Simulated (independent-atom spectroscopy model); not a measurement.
## Sc₂Ni₂Sn: photoelectron survey

Material: Sc₂Ni₂Sn, density 6.367 g/cm³ (from a cell in the Crystallography Open Database). Simulated without chemical shifts from Dirac-Slater cross sections, dipole angular factors and TPP-2M paths; analyser transmission is flat. The TPP-2M gap parameter is set to 0, which shortens the paths if the solid is an insulator. Listed are full shells bound by more than 14 eV, with kinetic energy above 150 eV and area above 1 % of the strongest (a doublet is listed only if both partners pass the cuts on binding and kinetic energy, and then whole if its stronger partner passes 1 %); Auger lines and the 2s levels of N, O and F are left out, and shallow levels are bands in real solids.

Conditions: photon energy 1486.7 eV, 54.7° between source and analyser.

Peaks as binding energy (eV) (assignment, relative intensity): 23.9 (Sn 4d5/2, 10.4), 24.9 (Sn 4d3/2, 7.3), 28.3 (Sc 3p, 8.5), 51.1 (Sc 3s, 5.3), 66.2 (Ni 3p3/2, 18.7), 68.0 (Ni 3p1/2, 9.7), 83.6 (Sn 4p, 16.9), 110.8 (Ni 3s, 11.2), 137.1 (Sn 4s, 4.9), 398.7 (Sc 2p3/2, 43.4), 403.6 (Sc 2p1/2, 22.3), 484.9 (Sn 3d5/2, 71.8), 493.2 (Sn 3d3/2, 49.3), 498.0 (Sc 2s, 28.8), 714.6 (Sn 3p3/2, 38.6), 756.5 (Sn 3p1/2, 18.1), 852.7 (Ni 2p3/2, 100.0), 870.0 (Ni 2p1/2, 50.7), 884.7 (Sn 3s, 11.4), 1008.6 (Ni 2s, 30.3).
